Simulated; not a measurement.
# CmBi (CsCl-type structure)

Computed with an electronic-structure code (plane waves, PAW, 500 eV cutoff): r²SCAN, scalar-relativistic, collinear spin, 8×8×8 k-mesh, Gaussian smearing of 0.05 eV. The datasets are the program's generated set soft_2.

```
Cm Bi
1.0
     3.91761    0.00000    0.00000
     0.00000    3.91761    0.00000
     0.00000    0.00000    3.91761
Cm Bi
1 1
Direct
  0.00000 0.00000 0.00000
  0.50000 0.50000 0.50000
```

This is a trial structure: such lanthanide and actinide compounds mostly take the rock-salt structure.

The geometry is fixed. Moments are started on Cm in several ways. q is the propagation vector of an order in a doubled cell, in units of this cell's reciprocal vectors; doubled cells take an equivalent mesh or are counted from a ferromagnetic run in the same cell, unless said otherwise. Energies count from the first row, the state in which the cell was relaxed.

The starts:
- ferromagnetic
- no spin polarisation
- antiparallel, q = (0, 0, 1/2)
- antiparallel, q = (0, 1/2, 1/2)
- antiparallel, q = (1/2, 1/2, 1/2)

(1) Which start ends lowest?

Answer:

(1) Lowest: ferromagnetic.

```csv
start,largest typed moment (μB),ΔE (meV/atom),gap on the mesh (eV),P (GPa),final spin moments (μB)
ferromagnetic,7.77,0.0,metal,0.0,Cm 7.06; Bi -0.23
no spin polarisation,0.00,2683.7,metal,-0.1,none
"antiparallel, q = (0, 0, 1/2)",7.00,24.7,metal,0.4,"Cm 7.12, -7.12"
"antiparallel, q = (0, 1/2, 1/2)",7.00,42.6,metal,0.6,"Cm 6.97, -6.97"
"antiparallel, q = (1/2, 1/2, 1/2)",7.00,41.9,metal,0.9,"Cm 7.01, -7.01"
```

The program noted a lower state or an instability beside: antiparallel, q = (0, 0, 1/2); antiparallel, q = (0, 1/2, 1/2); antiparallel, q = (1/2, 1/2, 1/2). The lower rows of the table may be what it saw.

The cell was relaxed in the state of the first row, and its shape doesn't suit: antiparallel, q = (0, 0, 1/2) (uneven stress of 1.0 GPa); antiparallel, q = (0, 1/2, 1/2) (uneven stress of 1.4 GPa).

The row without spin polarisation prices the pairing of the open shell's electrons, not a magnetic ordering energy.

Only orders that fit these small cells were tried, so the real crystal's order may be another.

Hund's first rule gives Cm³⁺ with 7 f electrons 7 unpaired spins, a spin moment of 7 μB; the run has 7.06 μB on Cm (atomic spheres) and 7.16 f electrons on orthogonalised orbitals. The moment is close to the ion's, so in this run the shell is localised and nearly fully polarised.

Without a U the 5f levels of Cm lie too near the Fermi level, so their share of the states there, and what hangs on it, is overstated. These numbers lack spin–orbit coupling. The run wasn't fully tested for a lower electronic state. Site moments are of spin, integrated over atomic spheres. A displaced or strained copy of the relaxed cell lay 1.0 meV/atom lower, so the structure isn't a true minimum at this level, unless the mesh, which matters in a metal, makes it so.

Run times: 9 of the runs behind this (inputs of 2 to 4 atoms) needed 34 s to 4.4 min of wall time each (median 71 s), on 2 threads (processor not recorded). The program was a development build.
